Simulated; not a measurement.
A run. Input:

Input:
```yaml
crystal:
  lattice:
    - [-2.0872544359, 2.0872544359, 5.4783371562]
    - [2.0872544359, -2.0872544359, 5.4783371562]
    - [2.0872544359, 2.0872544359, -5.4783371562]
  atoms:
    - { symbol: La, position: [0.0, 0.0, 0.0] }
    - { symbol: As, position: [0.3619364455, 0.3619364455, 0.0] }
    - { symbol: As, position: [0.6380635545, 0.6380635545, 0.0] }
    - { symbol: Ru, position: [0.75, 0.25, 0.5] }
    - { symbol: Ru, position: [0.25, 0.75, 0.5] }
kpoints:
  mp_grid: { grid: [14, 14, 14] }
  band_path:
    path:
      - [[0.0, 0.0, 0.0], [0.0, 0.0, 0.5], [0.25, 0.25, 0.25], [0.0, 0.5, 0.0], [0.0, 0.0, 0.0], [0.5, 0.5, -0.5], [0.2862905275, 0.7137094725, -0.2862905275]]  # Γ-X-P-N-Γ-M-S
      - [[-0.2862905275, 0.2862905275, 0.2862905275], [0.0, 0.0, 0.0]]  # S_0-Γ
      - [[0.0, 0.0, 0.5], [-0.0725810549, 0.0725810549, 0.5]]  # X-R
      - [[0.5, 0.5, -0.0725810549], [0.5, 0.5, -0.5]]  # G-M
    npoints: 12
hamiltonian:
  xc: r2scan
  pseudopotentials: { kind: paw }
scf:
  n_extra_bands: 10
  convergence: { dr2_threshold: 0.0000000001 }
  occupations: { method: gaussian, width: 0.05 }
checkpoint: { write: metal.run }
output:
  forces: true
  stress: true
  eigenvalues: true
  cutoff_correction: 700 eV
  dos:
    e_range: [-15.0, 12.0]
    de: 0.05
    nscf_kmesh: { grid: [21, 21, 21] }
    projected: { site_lists: { cell: [As, La, Ru] } }
```

Output (shortened):

```
basis.fft_grid_basis auto: the FFT boxes are laid along the combinations [[1, 0, 1], [0, 1, 1], [0, 0, 1]] of the cell's own vectors, 4.175, 4.175 and 6.223 Å …
La: projections on atomic orbitals take those of the free atom [Kr 4d10] 4f0 5s2 5p6 5d1 6s2, of charge +0.00 (hamiltonian.pseudopotentials.projection_atoms) …
Pseudopotential: La, paw, valence charge 11
Pseudopotential: As, paw, valence charge 15
Pseudopotential: Ru, paw, valence charge 16
Functional definition: r2SCAN
Crystal: 5 atoms, lattice volume = 95.468 Å³
Basis set: ecut = 500 eV, 2451 PW (Γ), FFT grids on a1+a3, a2+a3, a3, exchange–correlation on 128×128×192 points (64 copies of the dense FFT grid, shifted against one another)
Bands: 47, of which v1, the nominal top of the filled ones, is band 37 counted from 1 (36 counted from 0)
Symmetry: 16 space group operations
Space group: I4/mmm (ITA 139), of the structure as read, at distance tolerance 4.6e-5 Å
k-points: 244 of 2744
SCF iter   1: F=—  HF=-27779.524382 eV  |F-HF|=—  |Δ(HF+E_count)|=         —  Δρ=9.73e-3  dr2=2.12e-1  dr2_τ=3.43e-2  ethr=1.77e-3  ⟨swp⟩=5.9  Hψ=38431  notcnv=0  defer=51
preconditioner: auto → Kerker (q_TF=auto, 2.609 Å⁻¹)
SCF iter   2: F=—  HF=-27779.575287 eV  |F-HF|=—  |Δ(HF+E_count)|=   5.09e-2  Δρ=5.35e-3  dr2=6.60e-2  dr2_τ=1.85e-3  ethr=2.90e-4  ⟨swp⟩=3.7  Hψ=21752  notcnv=0  defer=1113
SCF iter   3: F=—  HF=-27779.567470 eV  |F-HF|=—  |Δ(HF+E_count)|=   7.82e-3  Δρ=1.62e-3  dr2=5.78e-3  dr2_τ=2.01e-4  ethr=9.04e-5  ⟨swp⟩=3.2  Hψ=16635  notcnv=0  defer=1113
SCF iter   4: F=—  HF=-27779.567377 eV  |F-HF|=—  |Δ(HF+E_count)|=   9.28e-5  Δρ=6.75e-4  dr2=9.03e-4  dr2_τ=3.55e-5  ethr=7.91e-6  ⟨swp⟩=2.5  Hψ=16534  notcnv=0  defer=1113
SCF iter   5: F=—  HF=-27779.567340 eV  |F-HF|=—  |Δ(HF+E_count)|=   3.66e-5  Δρ=3.51e-4  dr2=1.14e-4  dr2_τ=1.72e-5  ethr=1.24e-6  ⟨swp⟩=2.0  Hψ=18174  notcnv=0  defer=1108
SCF iter   6: F=—  HF=-27779.567351 eV  |F-HF|=—  |Δ(HF+E_count)|=   1.06e-5  Δρ=1.08e-4  dr2=1.06e-5  dr2_τ=4.69e-7  ethr=1.56e-7  ⟨swp⟩=2.0  Hψ=17652  notcnv=0  defer=1108
SCF iter   7: F=—  HF=-27779.567360 eV  |F-HF|=—  |Δ(HF+E_count)|=   9.12e-6  Δρ=2.84e-5  dr2=1.90e-6  dr2_τ=4.19e-8  ethr=1.45e-8  ⟨swp⟩=2.0  Hψ=16058  notcnv=0  defer=1108
SCF iter   8: F=—  HF=-27779.567360 eV  |F-HF|=—  |Δ(HF+E_count)|=   2.57e-7  Δρ=1.71e-5  dr2=6.90e-7  dr2_τ=2.40e-8  ethr=2.60e-9  ⟨swp⟩=2.0  Hψ=15462  notcnv=0  defer=1108
SCF iter  12: F=-27779.567360 eV  HF=-27779.567360 eV  |F-HF|=1.46e-11  |Δ(HF+E_count)|=  2.18e-11  Δρ=1.34e-7  dr2=3.62e-11  dr2_τ=2.18e-12  ethr=1.00e-12  ⟨swp⟩=10.0  Hψ=48570  notcnv=0
SCF 1 converged in 12 iterations: F = -27779.567360 eV  dr2 = 3.62e-11
NSCF: frozen V_eff on 112 k-points
NSCF: frozen V_eff on 726 k-points
WARN: pass on a band path, mesh or list of k-points …
SCF converged after 12 iterations
Free energy (F): -27779.567360 eV
Harris-Foulkes:  -27779.567360 eV  (|F-HF|=1.46e-11)
Internal energy: -27779.563717 eV  (E = F + TS)
E sigma→0 (E₀):  -27779.565538 eV
Entropy (-TS):   -0.003643 eV (-0.729 meV/atom)
Estimated correction to a cutoff of 700 eV: -0.006905 eV
Fermi energy:    16.194598 eV
--- Per-component energies (eV) ---
  E_band       = -684.435904
  E_kinetic    = 1435.472558
  E_local      = -7789.770321  (includes V_loc(G=0)·N_el)
  E_nonlocal   = -552.311734
  E_hartree    = 3561.463507
  E_xc         = -651.312067
  E_vxc        = -866.498934  (∫ρ·V_xc dr)
  E_paw        = -16097.183748  (= ΣΔE_a)
  E_vpaw       = -89.203733  (= ΣTr[D̂ρ^β])
  E_aug_tail   = 0.000153  (compensation charges beyond the density's cutoff)
  E_vtau       = 54.948740  (kinetic-family band-sum trace: ∫τ·v_τ [+ j·A + Jᵃ·Aᵃ] dr)
  E_ewald      = -7682.453850
  E_core_change = -3.468214  (= ΣΔE_core)
  E_smearing   = -0.003643  (= −TS)
  E_closure    =  0.000000  (closes the sum)
  Σ components = -27779.567360   (vs F -27779.567360, Δ=0.00e0)
  [band-id]    e_kinetic+e_local+e_nonlocal+2·e_hartree+e_vxc+e_vpaw+e_augmentation_tail+e_vtau = -684.436257   (vs E_band -684.435904, Δ=-3.53e-4)
--- Forces (eV/Å), atoms counted from 1 ---
  atom   1  La     0.00000000     0.00000000     0.00000000
  atom   2  As     0.00000000     0.00000000     0.00012741
  atom   3  As     0.00000000     0.00000000    -0.00012741
  atom   4  Ru     0.00000000     0.00000000     0.00000000
  atom   5  Ru     0.00000000     0.00000000     0.00000000
  max |Σ_I F_I| component: 5.64e-18 eV/Å
--- Stress (GPa, compression-positive) ---
        0.002321       0.000000       0.000000
        0.000000       0.002321       0.000000
        0.000000       0.000000      -0.005106
  P = ⅓ Tr σ = -0.0002 GPa (-0.002 kbar)
--- Band table (eV; the first three rows and the last of 244) ---
  k-point 0: bands = ["-58.4715", "-58.4295", "-27.9251", "-27.9251", "-27.6953", "-27.6953", "-27.6666", "-27.6117", "-20.6915", "-20.6831", "-20.6831", "-20.6740", "-20.6740", "-20.6717", "-20.6555", "-20.6461", "-20.6438", "-20.6413", "-17.9372", …
  k-point 1: bands = ["-58.4705", "-58.4305", "-27.9267", "-27.9128", "-27.7085", "-27.6941", "-27.6651", "-27.6129", "-20.6915", "-20.6835", "-20.6833", "-20.6747", "-20.6746", "-20.6716", "-20.6550", "-20.6462", "-20.6437", "-20.6413", "-17.9349", …
  k-point 2: bands = ["-58.4675", "-58.4334", "-27.9313", "-27.8781", "-27.7454", "-27.6909", "-27.6607", "-27.6161", "-20.6915", "-20.6847", "-20.6839", "-20.6765", "-20.6760", "-20.6717", "-20.6536", "-20.6465", "-20.6435", "-20.6412", "-17.9287", …
  k-point 243: bands = ["-58.4715", "-58.4295", "-27.9251", "-27.9251", "-27.6952", "-27.6952", "-27.6670", "-27.6117", "-20.6893", "-20.6793", "-20.6793", "-20.6778", "-20.6778", "-20.6739", "-20.6561", "-20.6456", "-20.6433", "-20.6418", "-17.9345", …
```

Cost: roughly 5 core-minutes on shared cores.

The first step of the workflow began from a Materials Project structure, measured or hypothetical; the Crystallography Open Database copy checked does not list it. Whether it is the stable phase at ambient conditions was not checked. Symmetry was held in the r²SCAN relaxation; its stability against distortions is not shown here. The run is not spin-polarised. Scalar-relativistic: spin–orbit coupling is off unless named, which matters more the heavier the elements.

Potentials: the later of the program's two PAW sets.

The program is a plane-wave DFT code.
